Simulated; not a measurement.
In PBEsol (plane waves, PAW), MoW in the CsCl type structure (Pm-3m) relaxes to a = 3.142 Å. Against the elements it lies at -0.013 eV/atom, with no fitted shifts.

Electronic character: metallic (no gap). Gap from PBEsol with spin–orbit coupling: none (metallic).

The bulk modulus is 3000 kbar. The relaxed-ion elastic constants in GPa are C11 = 525, C12 = 190, C44 = 128. The elastic constants imply a Debye temperature near 411 K. The highest mode at Γ lies at 186 cm⁻¹.

The start of the workflow was typed in or built on a structure type; neither database checked (COD, Materials Project) lists it. Whether it is the stable phase at ambient conditions was not checked. The cell was relaxed with PBEsol under the symmetry of its start; of distortions, only those at the zone centre were tested. No spin polarisation was allowed. As this level gives no gap, shear constants depend on the k-mesh and smearing (Fermi–Dirac, 0.1 eV here). As this level gives no gap, phonon frequencies hold no LO–TO term and depend on the k-mesh and smearing (Fermi–Dirac, 0.1 eV here). The references are the lowest solids computed at this level, not always the standard phases. Spin–orbit coupling is left out wherever it is not named.

Potentials: the earlier of the program's two PAW sets. The files were generated under PBE; for other functionals the program regenerates the frozen cores, and for LDA and PBEsol the local potential too.
